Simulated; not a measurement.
HgI2 (space group P4_2/nmc)

```yaml
crystal:
  lattice:
    - [4.41365, 0.00000, 0.00000]
    - [0.00000, 4.41365, 0.00000]
    - [0.00000, 0.00000, 12.34450]
  atoms:
    - { symbol: Hg, position: [0.00000, 0.00000, 0.50000] }
    - { symbol: Hg, position: [0.50000, 0.50000, 0.00000] }
    - { symbol: I, position: [0.50000, 0.00000, 0.14420] }
    - { symbol: I, position: [0.50000, 0.00000, 0.64420] }
    - { symbol: I, position: [0.00000, 0.50000, 0.35580] }
    - { symbol: I, position: [0.00000, 0.50000, 0.85580] }
```

Scan: atom 4 (I, nearest neighbour Hg at 2.835 Å; its periodic images, 4.4 Å or more away, move with it) is displaced along Cartesian x, direction (1.000, 0.000, 0.000) in Cartesian axes, by s. The other atoms stay.

The numbers are results of PBE-D3(BJ) (plane waves to 420 eV, PAW, scalar-relativistic), not measurements. k mesh 6×6×3 (Γ-centred), Fermi-Dirac smearing 0.05 eV. Energies are smeared free energies. HgI2 was relaxed with its symmetry unable to fall. Spin-orbit coupling is left out, though Hg and I are heavy. ΔE is measured from the undisplaced structure.

```csv
s (Å),ΔE (meV/cell)
-0.850,1881
-0.680,1083
-0.510,553
-0.340,withheld
-0.170,54
0.000,0
0.170,54
0.340,withheld
0.510,553
0.680,1083
0.850,1881
```

### Question
Fit an even polynomial form (powers 2, 4) to the given rows and predict ΔE at s = -0.340.

### Answer
Least squares on the 9 given rows: ΔE = (1866)·s² + (1021)·s⁴, in meV/cell with s in Å; root-mean-square residual 1.2 meV/cell. At -0.340 the fit gives 229 meV/cell; the calculation gives 227 meV/cell, so the interpolation is off by 2 (+0.9 %). The quadratic term alone would give 216 meV/cell.

(For displaced atoms, the force is minus the slope of the energy, and its curvature is a force constant, which sets phonon frequencies.)
